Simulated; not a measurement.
MgS:
```
CELL_PARAMETERS angstrom
      0.00000     2.61489     2.61489
      2.61489     0.00000     2.61489
      2.61489     2.61489     0.00000
ATOMIC_POSITIONS crystal
  Mg 0.50000 0.50000 0.50000
  S  0.00000 0.00000 0.00000
```

Relaxed with PBE.

Give charges and volumes of the independent atoms from Bader basins, PBE in a plane-wave PAW code.



```
atom  Bader charge (e)  Bader volume (Å³)
----  ----------------  -----------------
Mg1              +1.67                5.9
S2               -1.67               29.8
```

Space group Fm-3m (rock salt). Symmetry was held in the PBE relaxation; phonons on a q-mesh show no instability. The volume moved by -28 % from the start of the relaxation, a tenorite-type cell of lower symmetry.

Potentials: the later of the program's two PAW sets.
